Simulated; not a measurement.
One crystal and one scan (energy against volume) at two levels, r2SCAN (plane waves to 500 eV, PAW, scalar-relativistic) and PBE (plane waves to 420 eV, PAW, scalar-relativistic), each from its own relaxed cell and on its own mesh. The cell shown is that of r2SCAN.

Mg$_{2}$Sn (antifluorite type, space group Fm-3m)

```yaml
crystal:
  lattice:
    - [0.00000, 3.38086, 3.38086]
    - [3.38086, 0.00000, 3.38086]
    - [3.38086, 3.38086, 0.00000]
  atoms:
    - { symbol: Sn, position: [0.00000, 0.00000, 0.00000] }
    - { symbol: Mg, position: [0.25000, 0.25000, 0.25000] }
    - { symbol: Mg, position: [0.75000, 0.75000, 0.75000] }
```

The volume is varied about the relaxed value V₀ at fixed cell shape. Symmetry pins the atoms to their sites.

The energy includes the smearing's −TS. Mg2Sn was relaxed with its symmetry unable to fall. Percentages come from the unrounded values. Both scans cover V/V₀ from 0.940 to 1.060.

Results of r2SCAN:

```
Property                                                   Value
---------------------------------------------------------  -----
Lattice constant a (Å)                                     6.762
Band gap of the relaxed cell, no spin-orbit coupling (eV)   0.20
Pressure at the smallest volume (GPa)                        3.2
Energy cost of the largest compression (meV/atom)             15
Bulk modulus B₀ (third-order Birch-Murnaghan fit) (GPa)     45.9
Pressure derivative B₀′ (fit)                                4.1
Pressure for 5 % compression (fit) (GPa)                     2.6
```

Task: What does PBE give for the same quantities?

Result: 
| quantity | PBE | r2SCAN − PBE |
|---|---|---|
| Lattice constant a (Å) | 6.816 | -0.054 (-0.8 %) |
| Band gap of the relaxed cell, no spin-orbit coupling (eV) | 0.00 | +0.20 |
| Pressure at the smallest volume (GPa) | 2.9 | +0.3 (+12 %) |
| Energy cost of the largest compression (meV/atom) | 13 | +2 |
| Bulk modulus B₀ (third-order Birch-Murnaghan fit) (GPa) | 40.5 | +5.4 (+13 %) |
| Pressure derivative B₀′ (fit) | 4.3 | -0.2 (-4 %) |
| Pressure for 5 % compression (fit) (GPa) | 2.3 | +0.3 (+13 %) |

r2SCAN gives the higher value for: band gap of the relaxed cell, no spin-orbit coupling; pressure at the smallest volume; bulk modulus B₀; pressure for 5 % compression. r2SCAN gives the lower value for: lattice constant a. (PBE) At this level the bands of Mg2Sn touch or barely overlap; measurements give the solid a gap.

(Under strain, the slope of the energy per volume gives the stress and its curvature an elastic modulus.)
